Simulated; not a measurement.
Relaxed candidate structures of MgO:

A. Pm-3m (No. 221), cP2, CsCl type; a = b = c = 2.6333 Å, α = β = γ = 90.00°; Mg 1a (0.000, 0.000, 0.000); O 1b (0.500, 0.500, 0.500); non-magnetic

B. R3m, hexagonal axes (No. 160), hR6, AFLOW prototype AB_hR6_160_b_b (B13, as in NiS); a = b = 8.819 Å, c = 2.782 Å, α = β = 90.00°, γ = 120.00°; O 9b (0.458, 0.229, 0.229); Mg 9b (0.209, 0.104, 0.400); non-magnetic

C. P-6m2 (No. 187), hP2, AFLOW prototype AB_hP2_187_d_a (B_h, as in WC); a = b = 2.9089 Å, c = 2.6572 Å, α = β = 90.00°, γ = 120.00°; Mg 1a (0.000, 0.000, 0.000); O 1f (0.667, 0.333, 0.500); non-magnetic

Task: Rank these by energy per atom (lowest first), as PBEsol (plane waves to 420 eV, PAW, scalar-relativistic) gives it.

Result: B (reference), C (+0.043 eV/atom), A (+0.439 eV/atom)

Task: Give each candidate's band gap.

Result: No candidate is metallic. A: 2.47 eV (no spin-orbit coupling); B: 3.14 eV (no spin-orbit coupling); C: 3.14 eV (no spin-orbit coupling).

The lowest structure calculated, Fm-3m, cF8, rock salt type, non-magnetic, is not among these; it lies 0.30 eV/atom below the lowest of them. Probably no minimum, since a slightly shaken restart fell lower: Pm-3m, cP2, CsCl type, non-magnetic (by 0.59 eV/atom, to P6₃/mmc). 2 runs with a doubtful electronic state, a coarser numerical grid, an end not at rest or a source that can't be used are left out. 2 generated cells of layers, chains or molecules, poorly bound without dispersion, are left out. Each run could gain symmetry but not lose that of its start, so entries can be saddle points. All of these are generated cells (placed on structure types, drawn at random, substituted or restacked) that were not matched to a known phase here. Each structure is listed in the lowest spin state found for it. Energies are at zero temperature and pressure, without zero-point motion. No spin polarisation in the result.
